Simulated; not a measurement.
The cell whose phonons are given is a generated cell of ZnSnN2: the first start was made by placing the elements on the sites of a structure type, and the end was not matched to a known phase here, so it may be hypothetical.

Phonons of a relaxed structure of ZnSnN2 by density-functional perturbation theory (low response-accuracy setting, no LO–TO term) at Γ and zone-boundary points with q components 0 or ½ of the primitive reciprocal vectors. The numbers are results of PBEsol (plane waves to 420 eV, PAW, scalar-relativistic), not measurements. Γ-centred k-mesh 10×10×12, Fermi–Dirac smearing 0.05 eV. The values are rounded to 5 cm⁻¹; in metals and narrow-gap cells they move by 10 % and more with mesh and smearing.

```yaml
crystal:
  lattice:
    - [4.11780, 0.00000, 0.00000]
    - [0.00000, 4.11780, 0.00000]
    - [0.00000, 0.00000, 3.03999]
  atoms:
    - { symbol: Zn, position: [0.50000, 0.50000, 0.50000] }
    - { symbol: Sn, position: [0.00000, 0.00000, 0.00000] }
    - { symbol: N, position: [0.00000, 0.50000, 0.00000] }
    - { symbol: N, position: [0.50000, 0.00000, 0.00000] }
```

Space group P4/mmm (No. 123), AFLOW prototype ABC2_tP4_123_d_a_f (as in CaCuO2).

| q | wavenumbers (cm⁻¹; i marks imaginary) |
|---|---|
| Γ | 415i, 260i (×2), 255i, 0 (×3), 15, 160 (×2), 730 (×2) |
| X (½, 0, 0) | 340i, 315i, 230i, 205i, 65i, 20, 65, 120, 150, 225, 625, 730 |
| M (½, ½, 0) | 500i, 350i (×2), 85i, 25 (×2), 50, 225 (×2), 280, 460, 730 |
| Z (0, 0, ½) | 395i (×2), 175i, 20i, 10i (×2), 90 (×3), 235, 700 (×2) |

It is dynamically unstable: imaginary modes at Γ (415i cm⁻¹), X (½, 0, 0) (340i cm⁻¹), M (½, ½, 0) (500i cm⁻¹), Z (0, 0, ½) (395i cm⁻¹).

Following the mode at M (½, ½, 0): The pattern moves Zn by 0.00, Sn by 0.00, N by 1.00 (largest amplitude of each element, relative to the largest of all) and lowers the symmetry to P4/mbm (No. 127) in a cell of 8 atoms. On relaxation it does not go back: it reaches P4/mbm (No. 127), 0.44 eV/atom below the parent; volume +0.5 %.

ZnSnN$_{2}$ is taken in the tetragonal space group P4/mbm (No. 127), Pearson symbol tP8. Lattice parameters: a = 5.813 Å, b = 5.813 Å, c = 3.066 Å, α = 90.00°, β = 90.00°, γ = 90.00°. Zn on 2c is surrounded by 4 N at 2.024 Å (square planar). Sn on 2a is surrounded by 4 N at 2.182 Å (square planar). N on 4g sees 2 Zn at 2.024 Å and 2 Sn at 2.182 Å. (Neighbours: up to the widest gap in distance over summed covalent radii, below 1.35, at either atom; cation-cation and far metal-metal contacts left out.)

Following the mode at Γ: The pattern moves Zn by 0.00, Sn by 0.00, N by 1.00 (largest amplitude of each element, relative to the largest of all) and lowers the symmetry to P-4m2 (No. 115) in a cell of 4 atoms. On relaxation it does not go back: it reaches P-4m2 (No. 115), 1.07 eV/atom below the parent; volume +3.7 %.

```cif
data_N2SnZn
_chemical_formula_sum 'Zn1 Sn1 N2'
_space_group_name_H-M_alt 'P-4m2'
_space_group_IT_number 115
_space_group_name_Hall 'P -4 -2'
_cell_length_a 3.37739
_cell_length_b 3.37739
_cell_length_c 4.68449
_cell_angle_alpha 90.000
_cell_angle_beta 90.000
_cell_angle_gamma 90.000
loop_
_atom_site_label
_atom_site_type_symbol
_atom_site_symmetry_multiplicity
_atom_site_Wyckoff_symbol
_atom_site_fract_x
_atom_site_fract_y
_atom_site_fract_z
_atom_site_occupancy
Zn1 Zn 1 c 0.50000 0.50000 0.50000 1
Sn1 Sn 1 a 0.00000 0.00000 0.00000 1
N1 N 2 g 0.00000 0.50000 0.25765 1
```

No spin polarisation in the result.
